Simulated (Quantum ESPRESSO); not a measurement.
```
LaNaS2
1.0
    4.20197     0.00000     0.00000
    0.00000     4.20197     0.00000
    0.00000     0.00000     5.65561
Na La S
1 1 2
Cartesian
  0.00000   0.00000   0.00000
  2.10099   2.10099   2.82781
  0.00000   0.00000   2.82781
  2.10099   2.10099   0.00000
```
The geometry is a computed Materials Project entry, not a measured one. It is NaLaS2 in P4/mmm; whether this form has been observed was not checked. Stability against distortions was not tested. The run has no spin polarisation.

A lattice sum over point charges, one formal value an element (Na +1, La +3, S -2), with no Sternheimer factor, costs far less than a self-consistent run. Taken along the main axis of each site's self-consistent tensor, it gives:

```tsv
site	V along that axis, point charges (a.u.)
La (atom 2)	-0.018
S1 (atom 3)	-0.038
S2 (atom 4)	0.052
```

Q: How do the values of the PAW reconstruction of the field gradient on a scalar-relativistic PBE ground state (a modified build of Quantum ESPRESSO, JTH datasets) compare?

A: 
```csv
site,"Vzz, PAW (a.u.)",PAW over point charges
La,-1.383,76
S1,-0.286,7.6
S2,-0.171,-3.3
```
Along that axis the sign differs on S2.  Cores are frozen. Against all-electron runs on small test molecules, this scheme's |Vzz| missed by −3 % on S. La had no test against all-electron runs. Spin–orbit coupling is left out, a limit on La.
